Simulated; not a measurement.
Phonons of a relaxed structure of Zn by density-functional perturbation theory (low response-accuracy setting, no LO–TO term) at Γ and zone-boundary points with q components 0 or ½ of the primitive reciprocal vectors. These are r2SCAN (plane waves to 500 eV, PAW, scalar-relativistic) values and carry that method's errors. Γ-centred k-mesh 20×20×10, Fermi–Dirac smearing 0.05 eV. The values are rounded to 5 cm⁻¹; in metals and narrow-gap cells they move by 10 % and more with mesh and smearing.

```
CELL_PARAMETERS angstrom
      2.64671     0.00000     0.00000
     -1.32336     2.29212     0.00000
      0.00000     0.00000     4.67807
ATOMIC_POSITIONS crystal
  Zn 0.33333 0.66667 0.75000
  Zn 0.66667 0.33333 0.25000
```

Space group P6₃/mmc (No. 194), hcp (Mg type).

Is this structure dynamically stable at those wavevectors?

No instability shows at these points (nothing beyond 15i cm⁻¹, the threshold used here). Other wavevectors were not sampled, so this does not prove stability.

Give the phonon wavenumbers.


```tsv
q	wavenumbers (cm⁻¹; i marks imaginary)
Γ	0 (×3), 85 (×2), 170
M (½, 0, 0)	70, 105, 115, 125, 200, 215
A (0, 0, ½)	70 (×4), 110 (×2)
L (½, 0, ½)	90 (×2), 120 (×2), 215 (×2)
```

No spin polarisation in the result.
